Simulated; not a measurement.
hypothetical AlP (space group P6_422)

```xyz
6
Lattice="3.8509 0.0000 0.0000 -1.9254 3.3349 0.0000 0.0000 0.0000 8.6903" Properties=species:S:1:pos:R:3 pbc="T T T"
Al    -0.9627     1.6675     2.8968
Al     0.9627     1.6675     5.7935
Al     1.9254     0.0000     0.0000
P     -0.9627     1.6675     7.2419
P      0.9627     1.6675     1.4484
P      1.9254     0.0000     4.3451
```

The volume is varied about the relaxed value V₀ at fixed cell shape. Symmetry pins the atoms to their sites.

Method: PBE (plane waves to 420 eV, PAW, scalar-relativistic). k mesh 10×10×4 (Γ-centred), Fermi-Dirac smearing 0.05 eV. The energy includes the smearing's −TS. Compression counts positive. With the shape held, the modulus is that of even scaling; a crystal free to change shape is softer. AlP was placed on the given prototype; in this space group it isn't among the measured cells at hand, so it is a hypothetical phase, unless it forms under other conditions; the measured ambient cells at hand have space group No. 216. AlP was relaxed with its symmetry unable to fall. The relaxation of AlP began in P3_121 and ended in this group. The zero of ΔE is the relaxed starting cell.

```csv
V (Å³/atom),ΔE (meV/atom)
16.740,63.6
17.051,42.8
17.360,26.6
17.671,14.5
17.981,withheld
18.290,1.5
18.601,0.0
18.911,1.4
19.221,5.6
19.531,12.2
19.841,21.0
20.151,31.9
20.461,44.8
```

Q: Fit a third-order Birch-Murnaghan form (E₀, V₀, B₀, B₀′ free) to the given rows and predict ΔE at V = 17.981.

A: Least squares on the 12 given rows: ΔE = E₀ + (9V₀B₀/16)·y²·[2 + (B₀′ − 4)y], y = (V₀/V)^(2/3) − 1, with V₀ = 18.602 Å³/atom, B₀ = 91.12 GPa (160.2 GPa = 1 eV/Å³; the term in eV is multiplied by 1000), B₀′ = 4.21, E₀ = 0.02 meV/atom; root-mean-square residual 0.04 meV/atom. At 17.981 the fit gives 6.3 meV/atom; the calculation gives 6.2 meV/atom, so the interpolation is off by 0.1 (+1.6 %). For the pressure the fit gives 3.3 GPa against the computed 3.3 GPa.

(Under strain, the slope of the energy per volume gives the stress and its curvature an elastic modulus.)
